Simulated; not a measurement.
## Polymorphs of Fe$_{2}$O$_{3}$

4 relaxations of Fe2O3 ended in 3 distinct structures. Level of theory: PBEsol (plane waves to 420 eV, PAW, scalar-relativistic).

```tsv
#	space group	Pearson	type	E − E(lowest) (eV/atom)	V (Å³/atom)	coordination	runs ending here	spin order
1	R-3c	hR10	corundum type	0.00	8.41	Fe 6 (octahedral), O 4	1	ferromagnetic
2	R32	hR5	–	0.30	8.91	–	2	ferromagnetic
3	Pm-3m	cP5	–	0.63	9.65	–	1	ferromagnetic
```

Coordination numbers (neighbours up to the widest gap in distance over summed covalent radii, below 1.35; n+m marks a second, longer set; metal–metal contacts left out). All are gapless at this level. R-3c, hR10, corundum type, ferromagnetic is the lowest of the structures calculated here.

```cif
data_Fe12O18
_chemical_formula_sum 'Fe12 O18'
_space_group_name_H-M_alt 'R-3c :H'
_space_group_IT_number 167
_space_group_name_Hall '-R 3 2"c'
_cell_length_a 4.69894
_cell_length_b 4.69894
_cell_length_c 13.19229
_cell_angle_alpha 90.000
_cell_angle_beta 90.000
_cell_angle_gamma 120.000
loop_
_atom_site_label
_atom_site_type_symbol
_atom_site_symmetry_multiplicity
_atom_site_Wyckoff_symbol
_atom_site_fract_x
_atom_site_fract_y
_atom_site_fract_z
_atom_site_occupancy
Fe1 Fe 12 c 0.00000 0.00000 0.15463 1
O1 O 18 e 0.31393 0.31393 0.75000 1
```
(The calculation used a cell of 10 atoms; values per cell refer to that cell.)

2 runs with a doubtful electronic state, a coarser numerical grid, an end not at rest or a source that can't be used are left out. 2 generated cells of layers, chains or molecules, poorly bound without dispersion, are left out. Each run could gain symmetry but not lose that of its start, so entries can be saddle points. From databases, or of a type measured for this composition: R-3c, hR10, corundum type, ferromagnetic; the others are generated cells (placed on structure types, drawn at random, substituted or restacked) that were not matched to a known phase here. Each structure is listed in the lowest spin state found for it. Static energies at zero pressure. Each cell has its own k-point mesh; energy differences are given only to the digits this allows. Spin states reached: ferromagnetic; spin orders were not searched systematically. Real Fe2O3 (hematite) is an antiferromagnetic insulator with high-spin iron. The corundum-type cell here is in a low-spin ferromagnetic state instead, with about 0.9 μB per iron, so its volume and cell lengths are well below those of hematite, and the energy differences hold only for the spin states listed. The d or f electrons are treated with no Hubbard U. A magnetic insulating state can be missed without it.
